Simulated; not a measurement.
**NbN, first-principles data**

NbN:
```
NbN
1.0
    2.98347     0.00000     0.00000
   -1.49174     2.58376     0.00000
    0.00000     0.00000     5.56824
Nb N
2 2
Direct
  0.66667   0.33333   0.75000
  0.33333   0.66667   0.25000
  0.00000   0.00000   0.50000
  0.00000   0.00000   0.00000
```

Space group P6_3/mmc (No. 194), NiAs type; conventional cell a = 2.983 Å, b = 2.983 Å, c = 5.568 Å, α = 90.00°, β = 90.00°, γ = 120.00°.

Method: PBE in a plane-wave PAW code. Geometry: relaxed at this level of theory. Other levels are named where they apply.

### Cell and energy

| Property | Result |
|---|---|
| Volume per atom | 10.73 Å³ |
| Density | 8.27 g/cm³ |
| Formation energy from the elements (no fitted shifts) | -1.11 eV/atom |

### Electronic structure

| Quantity | Value |
|---|---|
| Electronic character | metallic (no gap) |
| Density of states at the Fermi level | 0.19 states/eV per atom (mean over ±0.08 eV) |
| Gap with spin–orbit coupling | none (metallic) |

### Mechanics

| Item | Value |
|---|---|
| Bulk modulus (Birch–Murnaghan fit) | 315 GPa |
| Pressure derivative B′ | 4.3 |
| Elastic constants (relaxed ions, GPa) | C11 = 581, C12 = 204, C13 = 162, C33 = 621, C44 = 191 |
| Mechanical stability | stable (all eigenvalues of C positive) |
| Hill bulk and shear moduli | 315 and 197 GPa |
| Young's modulus | 490 GPa |
| Poisson's ratio | 0.24 |
| Debye temperature from the elastic constants | 731 K |

### Phonons

| Property | Result |
|---|---|
| Highest zone-centre frequency | 79.0 meV |
| Zone-centre stability | no imaginary mode at Γ |

### Charges

| Property | Value |
|---|---|
| Bader charges | Nb +1.60, N -1.60 e |

The workflow started from a Materials Project entry (that database holds measured and hypothetical structures alike); the Crystallography Open Database files this formula in space group No. 194, but the cells were not matched. It is not the phase usual at ambient conditions (space group No. 225). The PBE relaxation kept the symmetry of its start. No spin polarisation was allowed. As this level gives no gap, shear constants depend on the k-mesh and smearing (Fermi–Dirac, 0.1 eV here). As this level gives no gap, phonon frequencies hold no LO–TO term and depend on the k-mesh and smearing (Fermi–Dirac, 0.1 eV here). The references are the lowest solids computed at this level, not always the standard phases (solids in place of the gases). Spin–orbit coupling is left out wherever it is not named.

Potentials: the later of the program's two PAW sets.
